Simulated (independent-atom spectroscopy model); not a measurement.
## X-ray reflectivity of Ti / SiO₂

Model calculation of the specular X-ray reflectivity by Parratt recursion with Névot-Croce roughness and Henke factors; no beam divergence or background; θ is the grazing angle of incidence, not 2θ. Photon energy 6930.3 eV; layers from the top.

```tsv
layer	density (g/cm³)	thickness (nm)	roughness of its top (nm)
Ti	4.41	12.5	0.29
SiO₂	2.2	substrate	0.96
```

(θ (°), log₁₀ R): (0.100, -0.03), (0.150, -0.05), (0.200, -0.07), (0.250, -0.12), (0.300, -0.27), (0.350, -0.47), (0.400, -0.78), (0.450, -1.25), (0.500, -1.86), (0.550, -2.23), (0.600, -2.11), (0.650, -2.06), (0.700, -2.13), (0.750, -2.32), (0.800, -2.60), (0.850, -2.94), (0.900, -3.14), (0.950, -3.10), (1.000, -3.02), (1.050, -3.02), (1.100, -3.10), (1.150, -3.26), (1.200, -3.46), (1.250, -3.65), (1.300, -3.74), (1.350, -3.73), (1.400, -3.70), (1.450, -3.72), (1.500, -3.79), (1.550, -3.90), (1.600, -4.03), (1.650, -4.14), (1.700, -4.20), (1.750, -4.23), (1.800, -4.24), (1.850, -4.28), (1.900, -4.34), (1.950, -4.41), (2.000, -4.49), (2.050, -4.57), (2.100, -4.62), (2.150, -4.66), (2.200, -4.70), (2.250, -4.74), (2.300, -4.79), (2.350, -4.85), (2.400, -4.91), (2.450, -4.96), (2.500, -5.01), (2.550, -5.06), (2.600, -5.10), (2.650, -5.14), (2.700, -5.19), (2.750, -5.24), (2.800, -5.29), (2.850, -5.34), (2.900, -5.38), (2.950, -5.43), (3.000, -5.47), (3.050, -5.52)

The reflectivity stays below one half from 0.35° on. Away from its ends the grid shows 3 minima deeper than 0.02 in log₁₀ R, and log₁₀ R is -5.5 at 3.05°.
